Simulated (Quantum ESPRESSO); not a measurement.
## Ti4Hf4 (one composition in several site orders)

A calculation, not a measurement. The program is pw.x of Quantum ESPRESSO 7.5 (plane-wave density functional theory). The cell is made up: eight metal atoms on a hexagonal close-packed lattice, with elements, volume, strain and displacements drawn at random and not relaxed, so it may be unstable or far from any real phase. PseudoDojo standard norm-conserving files set the functional (PBE unless stated); there is no spin polarisation or spin-orbit coupling, the Fermi-Dirac width of 0.25 eV means electrons at about 2900 K, and the masses in the input are unused placeholders. Heavy elements are run without spin-orbit coupling, which real alloys of them have. A spin test at this wide smearing found no moment, but such smearing suppresses magnetism that the real alloy may have.

The runs put one composition on the sites in different orders. Cell, positions, cutoff, mesh and smearing stay as in the input of run 1; sites are counted in its order. Stress in the tables is positive in tension.

Input of run 1:

```
&control calculation='scf', pseudo_dir='./dojo.nc.sr.pbe.v0_5.standard.upf', outdir='./o', disk_io='minimal', tprnfor=.true., tstress=.true. /
&system ibrav=0, nat=8, ntyp=2, nbnd=66, ecutwfc=84.00895049, nosym=.true., tot_charge=0,
 occupations='smearing', smearing='fd', degauss=0.0183746611
/
&electrons conv_thr=1.470e-08, electron_maxstep=70, mixing_beta=0.5 /
ATOMIC_SPECIES
Hf 1.0 Hf.upf
Ti 1.0 Ti.upf
CELL_PARAMETERS angstrom
-0.0149 5.3901 0.0596
3.1938 0.0455 4.8778
3.1522 -0.0628 -4.8514
ATOMIC_POSITIONS angstrom
Ti -0.002 0.0027 -0.0279
Hf 3.2554 0.0123 0.0001
Ti 3.1025 1.8587 -2.5321
Hf 3.2895 1.6982 2.5308
Ti 1.5656 2.646 0.0028
Ti 4.6745 2.6213 0.098
Hf 1.5859 4.4852 -2.3513
Hf 1.4421 4.6141 2.3655
K_POINTS automatic
4 5 5 1 1 1
```

| run | elements on sites 1 to 8 | free energy less that of run 1 (eV) | -TS (eV) | pressure (GPa) | stress xx (GPa) | stress yy (GPa) | stress zz (GPa) | stress yz (GPa) | stress xz (GPa) | stress xy (GPa) | iterations |
| --- | --- | --- | --- | --- | --- | --- | --- | --- | --- | --- | --- |
| 1 | Ti Hf Ti Hf Ti Ti Hf Hf | 0.000 | -2.341 | -1.39 | 2.36 | 2.38 | -0.58 | 0.64 | 0.07 | 0.03 | 19 |
| 2 | Ti Ti Hf Ti Hf Hf Hf Ti | 0.036 | -2.344 | -1.18 | 2.41 | 2.19 | -1.06 | 1.00 | 0.02 | 0.42 | 19 |
| 3 | Ti Hf Ti Ti Hf Hf Hf Ti | -0.080 | -2.332 | -1.47 | 2.67 | 1.92 | -0.19 | 0.80 | -0.20 | 0.10 | 20 |
| 4 | Ti Hf Ti Hf Hf Ti Hf Ti | -0.022 | -2.342 | -1.31 | 2.99 | 1.94 | -0.98 | 0.78 | -0.28 | 0.11 | 20 |
| 5 | Ti Hf Ti Hf Ti Hf Hf Ti | -0.001 | -2.348 | -1.29 | 2.97 | 1.72 | -0.81 | 0.70 | 0.01 | 0.13 | 19 |

Forces Fx Fy Fz (eV/Å):

| site | run 1 | run 2 | run 3 | run 4 | run 5 |
| --- | --- | --- | --- | --- | --- |
| 1 | -0.25 -0.38 0.24 | -0.22 -0.31 -0.01 | -0.15 -0.26 0.14 | -0.26 -0.51 0.46 | 0.00 -0.50 0.45 |
| 2 | -0.39 0.10 -0.38 | -0.28 -0.04 -0.01 | -0.45 -0.02 -0.17 | -0.20 -0.11 -0.43 | -0.68 -0.18 -0.43 |
| 3 | 0.17 -0.31 0.33 | 0.55 -0.96 1.24 | 0.26 -0.58 0.71 | 0.27 -0.34 0.48 | 0.51 -0.35 0.59 |
| 4 | -0.93 1.29 -0.25 | -0.87 0.50 -0.40 | -0.78 0.51 -0.25 | -1.25 1.00 -0.52 | -1.21 1.00 -0.08 |
| 5 | 0.28 -0.18 0.45 | 0.44 -0.17 0.49 | 0.16 -0.29 0.62 | 0.40 0.04 0.82 | 0.22 -0.15 0.58 |
| 6 | 0.40 0.46 -0.59 | 0.06 0.51 -1.29 | 0.56 0.50 -0.99 | 0.45 0.40 -0.67 | 0.56 0.82 -1.17 |
| 7 | -0.16 -0.47 -0.22 | -0.51 0.33 -0.35 | -0.25 0.09 -0.37 | 0.04 -0.35 -0.52 | 0.05 -0.44 -0.08 |
| 8 | 0.88 -0.52 0.41 | 0.83 0.15 0.32 | 0.66 0.05 0.31 | 0.56 -0.12 0.37 | 0.55 -0.21 0.15 |

The sites are displaced and not relaxed, so the energy differences mix bonding between neighbours with strain and are not ordering energies. A rerun of one cell of this series at a higher cutoff and on a denser mesh moved values by no more than 0.002 eV in energy, 0.02 GPa in stress and 0.003 eV/Å in force, and a second program with other atomic files agreed on that cell to 2 % rms in force and 0.5 GPa in pressure.